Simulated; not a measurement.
Given:

Co3PdC:
```
CELL_PARAMETERS angstrom
      3.80408     0.00000     0.00000
      0.00000     3.80408     0.00000
      0.00000     0.00000     3.80408
ATOMIC_POSITIONS crystal
  Co 0.50000 0.50000 0.00000
  Co 0.00000 0.50000 0.50000
  Co 0.50000 0.00000 0.50000
  Pd 0.00000 0.00000 0.00000
  C  0.50000 0.50000 0.50000
```
The run is spin-polarised; directions of the spins, atom by atom: ↑ ↑ ↑ ↑ 0.

This is the r²SCAN-relaxed structure.

All from r²SCAN (plane waves, PAW), unless another level is named. Estimate the electronic character.

metallic (no gap).

What about the formation energy from the elements (no fitted shifts)?

0.17 eV/atom.

Next, the density of states at the Fermi level?

0.52 states/eV per atom (mean over ±0.08 eV).

Space group Pm-3m (anti-perovskite). The start of the workflow was typed in or built on a structure type; neither database checked (COD, Materials Project) lists it. Its standing as an ambient phase is unchecked. Symmetry was held in the r²SCAN relaxation; whether a distortion lowers the energy is not shown. Spin order of the final state: ferromagnetic, chosen from 4 collinear starts compared on coarse meshes (ties went to the first, and starts can fall back to one state), not a proven ground state. Its formation energy is positive at this level, so the cell may be metastable or incomplete. Other orbital occupations within this spin state were not tried. The references are the lowest solids computed at this level, not always the standard phases. Spin–orbit coupling is left out wherever it is not named.

Potentials: the earlier of the program's two PAW sets. The files were generated under PBE; for other functionals the program regenerates the frozen cores, and for LDA and PBEsol the local potential too.
